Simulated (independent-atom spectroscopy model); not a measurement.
## Ion backscattering of Cs₃HoCl₆

Material: Cs₃HoCl₆, density 3.06 g/cm³ (from a DFT-relaxed cell). Simulated ion backscattering from a thin film (Rutherford cross sections with L'Ecuyer screening, mean atomic weights, no energy loss or resonances); ideal resolution, and atoms about as light as the ion give no peak.

Conditions: 2 MeV ⁷Li ions, scattering angle 170°.

```
energy (keV)  assignment  relative intensity  kinematic factor  cross section (b/sr)
         902          Cl                18.0            0.4510                 0.788
        1622          Cs               100.0            0.8108                  8.76
        1689          Ho                49.3            0.8445                  13.0
```

Q: How do the shares of the listed intensity compare with the atomic fractions?

A: Cs: 59.8 % of the intensity, 30.0 % of the atoms; Ho: 29.5 % of the intensity, 10.0 % of the atoms; Cl: 10.7 % of the intensity, 60.0 % of the atoms. The Rutherford cross section grows roughly as Z².
